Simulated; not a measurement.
Sb:
Space group Fd-3m, origin choice 1 (No. 227); a = b = c = 6.8742 Å, α = β = γ = 90.00°

```csv
atom,site,symmetry,x,y,z
Sb,8b,-43m,0.5000,0.5000,0.5000
```
(The calculation used a cell of 2 atoms; values per cell refer to that cell.)

Relaxed with PBEsol.

**Question.** Which orbitals make up the states near the Fermi level at the PBEsol level (PAW)?

**Answer.** Within 0.5 eV of the Fermi level: Sb 5p 80 %, Sb 5s 16 %. Projections are on Löwdin-orthogonalised atomic valence shells; empty p or d shells of many metals are not among them.

**Question.** Tabulate the density of states.

**Answer.** States/eV per cell of 2 atoms, in 0.25 eV bins, energy from the Fermi level.

```tsv
E (eV)	total	Sb 5p	Sb 5s
-7.85	0.71	0.17	0.54
-7.60	0.54	0.12	0.42
-7.35	0.43	0.09	0.33
-7.10	0.34	0.07	0.27
-6.85	0.27	0.05	0.22
-6.60	0.21	0.04	0.18
-6.35	0.17	0.03	0.14
-6.10	0.13	0.02	0.11
-5.85	0.09	0.01	0.08
-5.60	0.06	0.00	0.05
-5.35	0.02	0.00	0.02
-5.10	0.00	0.00	0.00
-4.85	0.00	0.00	0.00
-4.60	0.00	0.00	0.00
-4.35	0.00	0.00	0.00
-4.10	1.20	1.19	0.01
-3.85	2.25	2.21	0.03
-3.60	2.37	2.32	0.03
-3.35	2.66	2.61	0.03
-3.10	2.43	2.39	0.03
-2.85	2.22	2.19	0.02
-2.60	1.61	1.59	0.01
-2.35	0.80	0.79	0.00
-2.10	0.44	0.42	0.01
-1.85	0.31	0.26	0.04
-1.60	0.54	0.45	0.09
-1.35	0.69	0.56	0.12
-1.10	0.81	0.65	0.15
-0.85	1.00	0.80	0.19
-0.60	1.62	1.28	0.30
-0.35	2.08	1.63	0.36
-0.10	1.22	0.96	0.21
0.15	0.92	0.75	0.13
0.40	0.93	0.78	0.10
0.65	1.08	0.94	0.09
0.90	1.25	1.10	0.09
1.15	1.70	1.48	0.12
1.40	2.43	2.13	0.12
1.65	1.53	1.37	0.06
1.90	1.18	1.07	0.02
2.15	1.30	1.16	0.02
2.40	2.24	1.82	0.03
2.65	2.32	1.81	0.05
2.90	2.57	2.02	0.08
3.15	1.76	1.40	0.06
3.40	1.11	0.91	0.04
3.65	0.76	0.63	0.02
3.90	0.48	0.40	0.01
4.15	0.23	0.17	0.00
4.40	0.14	0.01	0.00
4.65	0.50	0.02	0.00
```

The start of the workflow was typed in or built on a structure type; neither database checked (COD, Materials Project) lists it. It is not the phase usual at ambient conditions (space group No. 166). The cell was relaxed with PBEsol under the symmetry of its start. At this level the phase is mechanically unstable. Spin–orbit coupling is left out wherever it is not named.

Potentials: the earlier of the program's two PAW sets. The files were generated under PBE; for other functionals the program regenerates the frozen cores, and for LDA and PBEsol the local potential too.
